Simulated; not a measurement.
TiS2:
```yaml
crystal:
  lattice:
    - [3.35072, 0.00000, 0.00000]
    - [-1.67536, 2.90181, 0.00000]
    - [0.00000, 0.00000, 5.63748]
  atoms:
    - { symbol: Ti, position: [0.00000, 0.00000, 0.00000] }
    - { symbol: S, position: [0.66667, 0.33333, 0.25272] }
    - { symbol: S, position: [0.33333, 0.66667, 0.74728] }
```

This is the PBEsol-relaxed structure. x, y and z are the axes in which the lattice vectors are written.

Problem. All from PBEsol (plane waves, PAW), unless another level is named. Predict the Young's modulus.

Solution. 66.4 GPa.

Problem. Predict the elastic constants (relaxed ions, GPa).

Solution. C11 = 140, C12 = 26.7, C13 = 7.5, C14 = 3.0, C33 = 30.9, C44 = 13.9.

Problem. Next, the highest zone-centre frequency?

Solution. 377 cm^-1.

Space group P-3m1 (CdI2 type). The PBEsol relaxation kept the symmetry of its start. The workflow began spin-polarised and lost its moments. A crystal of weakly bound layers computed without a dispersion correction: the cell and the soft elastic constants depend strongly on that. As this level gives no gap, shear constants depend on the k-mesh and smearing (Fermi–Dirac, 0.1 eV here). As this level gives no gap, phonon frequencies hold no LO–TO term and depend on the k-mesh and smearing (Fermi–Dirac, 0.1 eV here).

Potentials: the earlier of the program's two PAW sets. The files were generated under PBE; for other functionals the program regenerates the frozen cores, and for LDA and PBEsol the local potential too.
